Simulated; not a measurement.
According to PBE (plane waves, PAW), Mg3SnO in the anti-perovskite structure (Pm-3m) relaxes to a = 4.391 Å. Sn has 12 nearest neighbours from 3.11 Å (cuboctahedral); O has 6 nearest neighbours from 2.20 Å (octahedral). Against the elements it lies at -1.02 eV/atom, with no fitted shifts.

Electronic character: metallic (no gap). Gap from PBE with spin–orbit coupling: none (metallic).

An equation-of-state fit gives a bulk modulus of 70.4 GPa.

The start of the workflow was typed in or built on a structure type; neither database checked (COD, Materials Project) lists it. Whether it is the stable phase at ambient conditions was not checked. The cell was relaxed with PBE under the symmetry of its start; its stability against distortions is not shown here. The references are the lowest solids computed at this level, not always the standard phases (solids in place of the gases). Scalar-relativistic: spin–orbit coupling is off unless named, which matters more the heavier the elements.

Potentials: the later of the program's two PAW sets.
